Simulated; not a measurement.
VS:
```cif
data_S2V2
_chemical_formula_sum 'V2 S2'
_space_group_name_H-M_alt 'P 1'
_space_group_IT_number 1
_cell_length_a 3.09474
_cell_length_b 3.09474
_cell_length_c 6.01168
_cell_angle_alpha 90.000
_cell_angle_beta 90.000
_cell_angle_gamma 120.000
loop_
_space_group_symop_operation_xyz
  'x, y, z'
loop_
_atom_site_label
_atom_site_type_symbol
_atom_site_fract_x
_atom_site_fract_y
_atom_site_fract_z
_atom_site_occupancy
V1 V 0.00000 0.00000 0.00000 1
V2 V 0.00000 0.00000 0.50000 1
S1 S 0.66667 0.33333 0.25000 1
S2 S 0.33333 0.66667 0.75000 1
```

Relaxed with LDA.

Q: Decompose the optical modes at the zone centre into irreducible representations, and say which are infrared and Raman allowed.

A: Point group 6/mmm: Γ_opt = A2u + B1g + B2u + E1u + E2g + E2u. Infrared: A2u, E1u. Raman: E2g.

Q: Assign frequencies (DFPT, LDA in a plane-wave PAW code).

A: E2u 215, B2u 289, E2g 337, A2u 338, E1u 348, B1g 420 cm⁻¹.

Subscripts of B labels follow the axes of the standard setting.

Space group P6_3/mmc (NiAs type). The first step of the workflow began from a Materials Project structure, measured or hypothetical; the Crystallography Open Database files this formula in space group No. 194, but the cells were not matched. Whether it is the stable phase at ambient conditions was not checked. Symmetry was held in the LDA relaxation; whether a distortion lowers the energy is not shown. No spin polarisation was allowed. As this level gives no gap, phonon frequencies hold no LO–TO term and depend on the k-mesh and smearing (Fermi–Dirac, 0.1 eV here).

Potentials: the later of the program's two PAW sets.
